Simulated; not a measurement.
AlRu (CsCl type), relaxed with r²SCAN (plane waves, PAW): a = b = c = 2.982 Å, α = β = γ = 90.00°.

| Property | Result |
|---|---|
| ΔH_f (eV/atom) | -0.72 |
| B₀ by P(V) fit (GPa) | 221 |
| K_Hill (GPa) | 221 |
| G_Hill (GPa) | 118 |
| Θ_D (K) | 537 |

### Question
The same phase is relaxed and computed with PBEsol in the same code. What are the cell and these values now?

### Answer
a = b = c = 2.9762 Å, α = β = γ = 90.00°.

- ΔH_f (eV/atom) = -0.63
- B₀ by P(V) fit (GPa) = 219
- K_Hill (GPa) = 219
- G_Hill (GPa) = 116
- Θ_D (K) = 531

All cells were relaxed under the symmetry of their starts (and spin orders); stability against distortions was not tested throughout. Named crystals with no word on spin ran without spin polarisation. Scalar-relativistic: spin–orbit coupling is off unless named, which matters more the heavier the elements.

Potentials: the earlier of the program's two PAW sets. The files were generated under PBE; for other functionals the program regenerates the frozen cores, and for LDA and PBEsol the local potential too.

The program is a plane-wave DFT code.

Formation energies count from the lowest solids of the elements computed at the same level, not from gases.
